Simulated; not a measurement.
Input file for the program:

Input:
```yaml
crystal:
  lattice:
    - [-1.5923629079, 1.5923629079, 4.9917580629]
    - [1.5923629079, -1.5923629079, 4.9917580629]
    - [1.5923629079, 1.5923629079, -4.9917580629]
  atoms:
    - { symbol: Mg, position: [0.6436785658, 0.6436785658, 0.0] }
    - { symbol: Mg, position: [0.3563214342, 0.3563214342, 0.0] }
    - { symbol: Rh, position: [0.0, 0.0, 0.0] }
kpoints:
  mp_grid: { grid: [18, 18, 18] }
hamiltonian:
  xc: r2scan
  pseudopotentials: { kind: paw }
scf:
  occupations: { method: gaussian, width: 0.1 }
relax:
  f_tol: 0.01
  max_steps: 60
  cell: { stress_tol: 0.015 }
output: { eigenvalues: true }
```

Output (shortened):

```
basis.fft_grid_basis auto: the FFT boxes are laid along the combinations [[1, 0, 1], [0, 1, 1], [0, 0, 1]] of the cell's own vectors, 3.185, 3.185 and 5.476 Å …
Pseudopotential: Mg, paw, valence charge 10
Pseudopotential: Rh, paw, valence charge 17
Functional definition: r2SCAN
Crystal: 3 atoms, lattice volume = 50.629 Å³
Basis set: ecut = 500 eV, 1259 PW (Γ), FFT grids on a1+a3, a2+a3, a3, exchange–correlation on 96×96×160 points (64 copies of the dense FFT grid, shifted against one another)
Bands: 23, of which v1, the nominal top of the filled ones, is band 19 counted from 1 (18 counted from 0)
Symmetry: 16 space group operations
Space group: I4/mmm (ITA 139), of the structure as read, at distance tolerance 3.7e-5 Å
k-points: 480 of 5832
SCF iter   1: F=—  HF=-10269.353943 eV  |F-HF|=—  |Δ(HF+E_count)|=         —  Δρ=1.10e-2  dr2=7.55e-2  dr2_τ=1.51e-2  ethr=1.77e-3  ⟨swp⟩=5.0  Hψ=43517  notcnv=0
preconditioner: auto → Kerker (q_TF=auto, 2.589 Å⁻¹)
SCF iter   2: F=—  HF=-10269.375562 eV  |F-HF|=—  |Δ(HF+E_count)|=   2.16e-2  Δρ=5.44e-3  dr2=1.10e-2  dr2_τ=1.76e-3  ethr=2.04e-4  ⟨swp⟩=2.2  Hψ=21077  notcnv=0  defer=145
SCF iter   3: F=—  HF=-10269.375371 eV  |F-HF|=—  |Δ(HF+E_count)|=   1.91e-4  Δρ=2.06e-3  dr2=3.49e-3  dr2_τ=8.70e-5  ethr=2.98e-5  ⟨swp⟩=2.0  Hψ=18519  notcnv=0  defer=145
SCF iter   4: F=—  HF=-10269.375113 eV  |F-HF|=—  |Δ(HF+E_count)|=   2.58e-4  Δρ=7.68e-4  dr2=3.52e-4  dr2_τ=1.42e-5  ethr=9.44e-6  ⟨swp⟩=1.3  Hψ=11085  notcnv=0  defer=145
SCF iter   5: F=—  HF=-10269.375092 eV  |F-HF|=—  |Δ(HF+E_count)|=   2.08e-5  Δρ=2.68e-4  dr2=4.16e-5  dr2_τ=2.78e-6  ethr=9.52e-7  ⟨swp⟩=2.6  Hψ=17693  notcnv=0  defer=145
SCF iter   6: F=—  HF=-10269.375087 eV  |F-HF|=—  |Δ(HF+E_count)|=   5.58e-6  Δρ=4.33e-5  dr2=6.28e-7  dr2_τ=6.31e-8  ethr=1.12e-7  ⟨swp⟩=2.5  Hψ=17798  notcnv=0  defer=145
SCF iter   7: F=—  HF=-10269.375087 eV  |F-HF|=—  |Δ(HF+E_count)|=   2.60e-7  Δρ=1.81e-5  dr2=2.26e-7  dr2_τ=1.17e-8  ethr=2.70e-10  ⟨swp⟩=6.0  Hψ=48359  notcnv=0
SCF iter   8: F=-10269.375087 eV  HF=-10269.375087 eV  |F-HF|=1.12e-8  |Δ(HF+E_count)|=   3.87e-9  Δρ=5.09e-6  dr2=1.53e-8  dr2_τ=1.05e-9  ethr=2.70e-10  ⟨swp⟩=4.0  Hψ=33923  notcnv=0
SCF 1 converged in 8 iterations: F = -10269.375087 eV  dr2 = 1.53e-8
relax step   1: F+E_penalty+E_count = -10269.37508676 eV  Δ(F+E_penalty+E_count) = +0.000e0 eV  max|allowed force component| = 2.987e-3 eV/Å  Δτ_max = 0.0000 Å  P = -0.007 GPa  Ω = 50.629 Å³  (8 SCF iters, dr2 threshold 1.00e-7 eV, accepted)
Crystal: 3 atoms, lattice volume = 50.629 Å³
iter 1 solved again at ethr=5.97e-8 eV; its pass at ethr=3.10e-3 eV (dr2=2.21e-5 eV) is discarded
SCF iter   1: F=—  HF=-10269.375088 eV  |F-HF|=—  |Δ(HF+E_count)|=         —  Δρ=5.33e-6  dr2=1.78e-8  dr2_τ=1.03e-9  ethr=5.97e-8  ⟨swp⟩=3.0  Hψ=71080  notcnv=0
preconditioner: auto → Kerker (q_TF=auto, 2.589 Å⁻¹)
SCF iter   2: F=—  HF=-10269.375087 eV  |F-HF|=—  |Δ(HF+E_count)|=   1.23e-6  Δρ=2.02e-6  dr2=1.64e-9  dr2_τ=5.34e-10  ethr=4.82e-11  ⟨swp⟩=2.0  Hψ=19970  notcnv=0
SCF iter   3: F=—  HF=-10269.375087 eV  |F-HF|=—  |Δ(HF+E_count)|=  1.47e-10  Δρ=1.14e-6  dr2=3.80e-10  dr2_τ=1.09e-11  ethr=4.44e-12  ⟨swp⟩=2.0  Hψ=13798  notcnv=0
SCF iter   4: F=—  HF=-10269.375087 eV  |F-HF|=—  |Δ(HF+E_count)|=  3.64e-10  Δρ=4.31e-7  dr2=5.10e-11  dr2_τ=4.20e-12  ethr=1.03e-12  ⟨swp⟩=2.0  Hψ=19461  notcnv=0
SCF iter   5: F=—  HF=-10269.375087 eV  |F-HF|=—  |Δ(HF+E_count)|=  1.64e-11  Δρ=8.71e-8  dr2=2.78e-12  dr2_τ=1.09e-13  ethr=1.00e-12  ⟨swp⟩=1.0  Hψ=11040  notcnv=0
SCF iter   6: F=-10269.375087 eV  HF=-10269.375087 eV  |F-HF|=1.82e-12  |Δ(HF+E_count)|=    0.00e0  Δρ=2.43e-8  dr2=3.65e-13  dr2_τ=2.22e-14  ethr=1.00e-12  ⟨swp⟩=5.0  Hψ=42218  notcnv=0
SCF 2 converged in 6 iterations: F = -10269.375087 eV  dr2 = 3.65e-13
relax step   2: F+E_penalty+E_count = -10269.37508677 eV  Δ(F+E_penalty+E_count) = -1.048e-8 eV  max|allowed force component| = 2.946e-3 eV/Å  Δτ_max = 0.0000 Å  P = -0.007 GPa  Ω = 50.629 Å³  stress off target by 7.27e-3 GPa  SCF on the basis re-selected at …
basis re-selected at this cell: Δ(F+E_penalty+E_count) = -1.048e-8 eV, ΔP = +0.000 GPa vs the last step
the relaxation is at rest under the 16 symmetry operations that the run kept from its start: a minimum is not shown …
SCF converged after 6 iterations
Free energy (F): -10269.375087 eV
Harris-Foulkes:  -10269.375087 eV  (|F-HF|=1.82e-12)
Internal energy: -10269.371214 eV  (E = F + TS)
E sigma→0 (E₀):  -10269.373150 eV
Entropy (-TS):   -0.003873 eV (-1.291 meV/atom)
Fermi energy:    10.785124 eV
--- Per-component energies (eV) ---
  E_band       = -901.707710
  E_kinetic    = 727.153785
  E_local      = -5275.380259  (includes V_loc(G=0)·N_el)
  E_nonlocal   = 548.812012
  E_hartree    = 1913.393545
  E_xc         = -271.648374
  E_vxc        = -394.865034  (∫ρ·V_xc dr)
  E_paw        = -4197.032471  (= ΣΔE_a)
  E_vpaw       = -361.467884  (= ΣTr[D̂ρ^β])
  E_aug_tail   = 0.000630  (compensation charges beyond the density's cutoff)
  E_vtau       = 27.251925  (kinetic-family band-sum trace: ∫τ·v_τ [+ j·A + Jᵃ·Aᵃ] dr)
  E_ewald      = -3714.247706
  E_core_change = -0.422376  (= ΣΔE_core)
  E_smearing   = -0.003873  (= −TS)
  E_closure    = 0.000000  (closes the sum)
  Σ components = -10269.375087   (vs F -10269.375087, Δ=0.00e0)
  [band-id]    e_kinetic+e_local+e_nonlocal+2·e_hartree+e_vxc+e_vpaw+e_augmentation_tail+e_vtau = -901.707735   (vs E_band -901.707710, Δ=-2.56e-5)
--- Forces (eV/Å), atoms counted from 1 ---
  atom   1  Mg     0.00000000     0.00000000    -0.00294605
  atom   2  Mg     0.00000000     0.00000000     0.00294605
  atom   3  Rh     0.00000000     0.00000000     0.00000000
  max |Σ_I F_I| component: 8.67e-19 eV/Å
--- Stress (GPa, compression-positive) ---
       -0.007272       0.000000       0.000000
        0.000000      -0.007272       0.000000
        0.000000       0.000000      -0.006083
  P = ⅓ Tr σ = -0.0069 GPa (-0.069 kbar)
--- Band table (eV; the first three rows and the last of 480) ---
  k-point 0: bands = ["-69.0310", "-67.0943", "-67.0894", "-36.1435", "-36.1435", "-36.1322", "-32.2377", "-32.1854", "-32.1840", "-32.1840", "-32.1741", "-32.1741", "3.2393", "7.0499", "7.8151", "9.5197", "9.5197", "10.0209", "10.1485", "12.3214", "18.3820", …
  k-point 1: bands = ["-69.0307", "-67.0942", "-67.0894", "-36.1456", "-36.1456", "-36.1319", "-32.2371", "-32.1869", "-32.1846", "-32.1828", "-32.1753", "-32.1745", "3.3451", "7.1287", "7.8604", "9.2617", "9.4613", "9.9490", "10.4959", "12.3433", "17.8472", …
  k-point 2: bands = ["-69.0298", "-67.0940", "-67.0894", "-36.1515", "-36.1514", "-36.1310", "-32.2354", "-32.1890", "-32.1864", "-32.1814", "-32.1788", "-32.1757", "3.6591", "7.3564", "7.9968", "8.9096", "9.2957", "9.7401", "11.1086", "12.4154", "16.9623", …
  k-point 479: bands = ["-69.0310", "-67.0927", "-67.0911", "-36.1436", "-36.1436", "-36.1321", "-32.2162", "-32.2074", "-32.1842", "-32.1842", "-32.1739", "-32.1739", "4.6527", "5.0784", "7.7835", "8.6271", "9.5674", "9.5674", "10.0230", "17.1728", …
--- Relaxed structure (1 steps of the walk, 1 accepted, 1 SCFs on fresh bases) ---
  F+E_penalty+E_count = -10269.37508677 eV   max|allowed force component| = 2.946e-3 eV/Å   (the final SCF, on the basis selected at the relaxed cell)
  cell:  # Å, volume = 50.6288 Å³
    - [-1.5923629079, 1.5923629079, 4.9917580629]
    - [1.5923629079, -1.5923629079, 4.9917580629]
    - [1.5923629079, 1.5923629079, -4.9917580629]
  atoms:
    - { symbol: Mg, position: [0.6436785658, 0.6436785658, 0.0] }
    - { symbol: Mg, position: [0.3563214342, 0.3563214342, 0.0] }
    - { symbol: Rh, position: [0.0, 0.0, 0.0] }
```

Cost: about 110 core-seconds (a rough figure) on shared cores.

The workflow started from a Materials Project entry (that database holds measured and hypothetical structures alike); the Crystallography Open Database copy checked does not list it. Its standing as an ambient phase is unchecked. The cell was relaxed with r²SCAN under the symmetry of its start; whether a distortion lowers the energy is not shown. No spin polarisation was allowed. Spin–orbit coupling is left out wherever it is not named.

Potentials: the later of the program's two PAW sets.

The program is a plane-wave DFT code.
